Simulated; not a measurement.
input.yaml:

```yaml
crystal:
  lattice:
    - [3.9498357894, 0.0, 0.0]
    - [-1.9749178947, 3.4206581344, 0.0]
    - [0.0, 0.0, 3.8548440393]
  atoms:
    - { symbol: Pa, position: [0.0, 0.0, 0.0], spin: 2.0 }
    - { symbol: S, position: [0.6666666667, 0.3333333333, 0.5] }
basis:
  ecutwfc: 420
  ecutrho_ratio: 4
kpoints:
  mp_grid: { grid: [6, 6, 6] }
hamiltonian:
  xc: pbe
scf:
  occupations: { method: gaussian, width: 0.05 }
output:
  forces: true
  stress: true
  eigenvalues: true
  populations: true
magnetization:
  spin_polarized: true
```

Launched as:
```sh
dft run input.yaml --threads 2 --pin off --max-ram 3072MiB --backend cpu --events-out ev --progress --plain --runs-dir out
```

This is a trial structure: such lanthanide and actinide compounds mostly take the rock-salt structure.

Task: What will the run give?

Result: Pressure -12.8 GPa, gap on the mesh zero (metallic), site spin moments Pa 0.92 μB (PBE, scalar-relativistic).

The output:

```
band count auto-derived: 19 (N_el = 19.0; filled up to band 10; 15 by the electrons, moments and atoms)
Pseudopotentials: kind: paw
Pseudopotential: Pa, paw, valence charge 13, recommended cutoff 420 eV (normal), Pa.paw
Pseudopotential: S, paw, valence charge 6, recommended cutoff 420 eV (normal), S.paw
Crystal: 2 atoms, lattice volume = 52.083 Å³
Basis set: ecut = 420 eV, 1033 PW (Γ), exchange–correlation on 54×54×54 points (8 copies of the dense FFT grid, shifted against one another)
Bands: 19, of which v1, the nominal top of the filled ones, is band 10 counted from 1 (9 counted from 0)
Symmetry: 12 space group operations
Space group: P-6m2 (ITA 187), of the structure as read, at distance tolerance 3.7e-5 Å
Magnetic group: BNS 187.209 (UNI 1439), of the structure as read, at distance tolerance 3.7e-5 Å
k-points: 28 of 216 (time reversal used)
Initial density: superposition of atomic densities (chi_scale 0.1, normalization cell, long waves kept (reshape's long-wave potential 0.00 eV rms))
Starting moments: Σ|m| = 2 μB on 1 of 2 sites
Initial wavefunctions: pseudopotential atomic-orbital guess
Functional: x = pbe(κ = 0.804, μ = 0.21951), c = pbe(β = 0.06672)
iter 1 solved again at ethr=2.54e-3 eV; its pass at ethr=3.10e-3 eV (dr2=4.83e-1 eV) is discarded
```

SCF trace (energy estimate counted from the last row):
| iteration | ΔE (eV) | density residual (eV) | M (μB) |
| --- | --- | --- | --- |
| 1 | 0.047 | 4.83e-1 | 1.328 |
| 2 | 0.058 | 2.41e-1 | 1.298 |
| 3 | 0.012 | 9.99e-3 | 1.251 |
| 4 | 3.4e-03 | 1.45e-3 | 1.250 |
| 5 | 2.3e-03 | 4.79e-4 | 1.262 |
| 6 | 9.7e-04 | 1.11e-4 | 1.266 |
| 7 | 1.5e-04 | 5.37e-5 | 1.270 |
| 8 | 9.0e-06 | 2.99e-6 | 1.272 |
| 9 | 0.000 | 5.25e-7 | 1.273 |
| 10 | 0.000 | 4.20e-7 | 1.274 |
| 11 | 0.000 | 5.42e-9 | 1.274 |
| 12 | 0.000 | 4.78e-10 | 1.274 |

```
SCF 1 converged in 12 iterations: F = -14552.066545 eV  dr2 = 4.78e-10
the search or the solves at the SCF's close seem to have found levels that the self-consistency loop had missed (the run counts 1). By its estimate they hold under 1e-12 electrons; where the run keeps them, the occupations were computed again with them
SCF converged after 12 iterations
Magnetization: 1.2736 μB (10.1368 up, 8.8632 down)
Absolute magnetization: 1.3174 μB (∫|ρ↑−ρ↓|, with the PAW one-centre terms)
Per-site moments (μB) at R_I (Å): [(0.91951, 1.23167), (-0.00867, 1.23167)]
Free energy (F): -14552.066545 eV
E sigma→0 (E₀):  -14552.063361 eV
Entropy (-TS):   -0.006368 eV (-3.184 meV/atom)
Fermi energy:    12.648880 eV
--- Forces (eV/Å), atoms counted from 1 ---
  atom   1  Pa     0.00000000     0.00000000     0.00000000
  atom   2  S      0.00000000     0.00000000     0.00000000
--- Stress (GPa, compression-positive) ---
      -13.408919       0.000000       0.000000
        0.000000     -13.408919       0.000000
        0.000000       0.000000     -11.648984
  P = ⅓ Tr σ = -12.8223 GPa (-128.223 kbar)
--- Löwdin populations: 2 sites ---
  site symbol       q [e]    m [muB]
     0     Pa     12.9725     1.2920
     1      S      5.9546    -0.0357
```

Cost: 6.3 s on 2 threads of Arm Neoverse V1 (shared host), peak memory 0.39 GiB.

Total energies depend on the potentials used, so only differences within one code and one set of settings carry meaning.

These numbers lack spin–orbit coupling. Site moments are of spin, integrated over atomic spheres. The k-mesh is coarse, so small energy differences aren't converged.
